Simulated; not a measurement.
SiC (6H polytype, space group No. 186) at seven volumes, DFT-PBEsol with PAW potentials, shape and atoms relaxed at each. One pressure is withheld.

| V (Å³/atom) | P (GPa) | gap on the k-mesh (eV) |
|---|---|---|
| 9.405 | 25.14 | 1.90 |
| 9.715 | ? | 1.91 |
| 10.026 | 7.18 | 1.91 |
| 10.336 | 0.00 | 1.92 |
| 10.646 | -6.21 | 1.93 |
| 10.956 | -11.56 | 1.93 |
| 11.266 | -16.18 | 1.93 |

Question: Fit the shown pressures and predict the withheld one.

Answer: P = (3/2)B₀(x^(7/2) − x^(5/2))[1 + (3/4)(B′ − 4)(x − 1)] with x = (V₀/V)^(2/3). Least squares on the six rows gives V₀ = 10.336 Å³/atom, B₀ = 222 GPa, B′ = 3.87. At V = 9.715, x = 1.0422 and P = 15.51 GPa. The run itself gave 15.50 GPa.

Space group P6_3mc (6H polytype). The first step of the workflow began from a Materials Project structure. Its stacking is ABCACB, that of the well-known 6H polytype. The PBEsol relaxation kept the symmetry of its start; whether a distortion lowers the energy is not shown.

Potentials: the earlier of the program's two PAW sets. The files were generated under PBE; for other functionals the program regenerates the frozen cores, and for LDA and PBEsol the local potential too.
